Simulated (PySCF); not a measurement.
## Data sheet of C4H6BFO (SMILES CB1CO/C1=C\F)

**Molecular properties.** Dipole moment: 2.80 D (PBE/def2-TZVP, PySCF) [1]. Dipole moment: 3.02 D (r2SCAN/def2-TZVP, PySCF) [1]. Highest occupied level: -5.41 eV (PBE/def2-TZVP, PySCF) [1]. Highest occupied level: -5.60 eV (r2SCAN/def2-TZVP, PySCF) [1]. Mean static polarisability: 69.9 bohr³ (PBE/def2-TZVP, PySCF) [1]. Mean static polarisability: 68.0 bohr³ (r2SCAN/def2-TZVP, PySCF) [1]. Orbital gap: 2.86 eV (PBE/def2-TZVP, PySCF) [1]. Orbital gap: 3.28 eV (r2SCAN/def2-TZVP, PySCF) [1].

[1] gas phase, geometry B3LYP-D3(BJ)/def2-SVP.

Each value carries the errors of the level beside it; levels differ from row to row.
